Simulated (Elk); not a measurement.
An Elk run on CoIr with settings drawn from a wide range, so not all are converged; totals and levels move with the basis, and no second program has checked them. These are results of Elk 11.2.3 with local patches, DFT, LDA (Perdew-Zunger), all-electron APW+lo, Dirac cores, scalar-relativistic bands, not measurements. Elk's input is in atomic units.

Command: `OMP_NUM_THREADS=1 elk` The run took 0.03 s on 1 thread of Arm Neoverse N1, with other jobs on the host, peak memory 0.04 GiB.

```
tasks
  0
  110
  115
  15

xctype
  2

rgkmax
  7

gmaxvr
  18

lmaxapw
  9

lmaxo
  7

lmaxi
  3

nrmtscf
  2.5

nempty
  4

epspot
  1e-07

epsengy
  0.0001

maxscl
  100

swidth
  0.004

stype
  3

lradstp
  2

mixtype
  1

hmaxvr
  4

reducebf
  0.5

spinpol
  .true.

tforce
  .false.

sppath
  './'

avec
  5.08781018209 0.00000000000 0.00000000000
  -2.54390509104 4.40617286733 0.00000000000
  0.00000000000 0.00000000000 7.80398460093

atoms
  2
  'Co.in'
  1
  0.000000000000 0.000000000000 0.000000000000   0.000 0.000 -2.000
  'Ir.in'
  1
  0.666666666667 0.333333333333 0.500000000000   0.000 0.000 0.000

ngridk
  11 11 7
```

Muffin-tin radii in the species files: Co 1.69, Ir 1.98 bohr.

Structure from Materials Project entry mp-1226007 (possibly hypothetical), not relaxed further. The listed cell was then made from it by scaling, straining or moving an atom.

Question: What does the run give?

Answer: It refused before any iteration.
```
Error(init0): requested spin-polarised run with spin-unpolarised
 exchange-correlation functional
```
